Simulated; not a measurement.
# Kick test of a cell of VH₄

It was reached by relaxing an invented guess, and it needn't be the stable form of this composition.

The calculation used DFT PBE, scalar-relativistic, plane waves, PAW. Plane waves to 420 eV, a k mesh through Γ of 16×16×16 on the computed 5-atom cell and Gaussian smearing (0.10 eV); collinear spin from starting moments 0.6 0.0 0.0 0.0 0.0 μB.

The cell below (5 atoms, space group I4/m (No. 87)) is relaxed within its symmetry.

```
V H
1.0
    -2.14239    2.14239    1.37098
     2.14239   -2.14239    1.37098
     2.14239    2.14239   -1.37098
V H
1 4
Direct
  0.00000 0.00000 0.00000
  0.62180 0.22156 0.84336
  0.77844 0.62180 0.40024
  0.37820 0.77844 0.15664
  0.22156 0.37820 0.59976
```

For the test a repeat of it with 10 atoms (edges 3.33, 3.33, 5.09 Å) was strained at random (σ = 1.5 % a component), the atoms were moved at random (σ = 0.15 Å), and all was relaxed again on a coarse 8×8×6 mesh (in the run’s order of axes) with 0.20 eV smearing, with no symmetry imposed.

Another magnetic order may lie lower.

Q: Is the structure stable against such a distortion?

A: It doesn't return. The energy falls by 60 meV/atom on that mesh, the volume changes by 17.3 %, and the end has space group Imma (No. 74) at a loose tolerance. Relaxed again on a 16×16×16 mesh with 0.10 eV smearing, the new structure lies 60 meV/atom below the first (mesh in the axes of the run's cell; the cell below is made exact in the group named). Space group Imma (No. 74), orthorhombic, a = 3.360 Å, b = 3.677 Å, c = 9.558 Å. V is surrounded by 9 H at 1.73–1.95 Å; H on a site of symmetry mm2 has 3 V at 1.84–1.95 Å and 8 H at 2.09–2.20 Å; H on a site of symmetry 2 has 3 H at 1.68–1.72 Å, 2 V at 1.73 Å, 1 H at 1.96 Å and 4 H at 2.15–2.17 Å; H on a second site of symmetry mm2 is surrounded by 2 V at 1.78 Å and 6 H at 2.09–2.17 Å.

```
V H
1.0
    -1.68011    1.83870    4.77888
     1.68011   -1.83870    4.77888
     1.68011    1.83870   -4.77888
V H
2 8
Cartesian
  0.0000 0.9194 3.5399
  1.6801 0.9194 1.2390
  1.6801 0.9194 -0.6044
  0.8401 1.8999 2.3894
  0.0000 0.9194 0.6429
  -0.8401 1.8999 2.3894
  0.0000 0.9194 5.3833
  0.8401 -0.0612 2.3894
  1.6801 0.9194 4.1359
  0.8401 1.7775 -2.3894
```

Wall-clock times, where recorded: PBE single point (10 atoms), 16 s; PBE cell relaxation (3 runs, 5 to 10 atoms), 67 s to 7.1 min each. They ran on one thread of AMD EPYC 9R45 (Zen 5). Launch command: `dft run input.yaml --threads 1 --pin off --max-ram 2560MiB --backend cpu --events-out ev --progress --plain --runs-dir out`. Each time covers all that its run computed. The hosts were shared with other jobs. The program was a development build.
